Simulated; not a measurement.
Ti₂CO₂:
```xyz
5
Lattice="3.0292 0.0000 0.0000 -1.5146 2.6234 0.0000 0.0000 0.0000 35.0000" Properties=species:S:1:pos:R:3 pbc="T T F"
O      0.0000     1.7489    15.2866
Ti     1.5146     0.8745    16.1932
C      0.0000     0.0000    17.5000
Ti     0.0000     1.7489    18.8068
O      1.5146     0.8745    19.7134
```
Free-standing layer in the xy plane with vacuum along z and no interaction between images.

Relaxed with PBE.

### Question
All from plane-wave PAW PBE, unless another level is named. Give the electron affinity (Kohn–Sham).

### Answer
5.46 eV.

### Question
And the band gap?

### Answer
0.33 eV (indirect).

### Question
And the electron effective mass, in the valley at the M point (0, 1/2, 0) in fractional coordinates, which lies along y from Γ?

### Answer
0.41 along x, 4.5 along y (mₑ).

Space group P-3m1 (M2XT2 MXene (fcc sites)-type). The layer was typed in or built on a layer type; whether it exists free-standing was not checked. The PBE relaxation kept the symmetry of its start; its stability against distortions is not shown here. No spin polarisation was allowed.

Potentials: the earlier of the program's two PAW sets.
